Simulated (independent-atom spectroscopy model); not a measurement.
GdSi₂Ag₂: electron backscattering and penetration

Material: GdSi₂Ag₂, density 7.725 g/cm³ (from a cell in the Crystallography Open Database). Monte Carlo simulation with 6000 electron tracks, free-atom Dirac elastic cross sections and the Joy-Luo stopping power; no straggling, secondaries or channelling.

Beam tilt 30° from the normal.

| beam (keV) | backscatter coefficient | mean exit energy / beam energy | depth holding 99 % of tracks (nm) | median deposition depth (nm) | radius holding 90 % of exits (nm) |
| --- | --- | --- | --- | --- | --- |
| 10 | 0.42 | 0.74 | 390 | 110 | 210 |
| 15 | 0.42 | 0.75 | 740 | 210 | 420 |
| 50 | 0.44 | 0.76 | 5400 | 1500 | 2900 |

Run: 2.6 s of CPU time on 1 thread of Intel(R) Xeon(R) Processor @ 2.60GHz (shared host), peak memory 0.87 GiB.
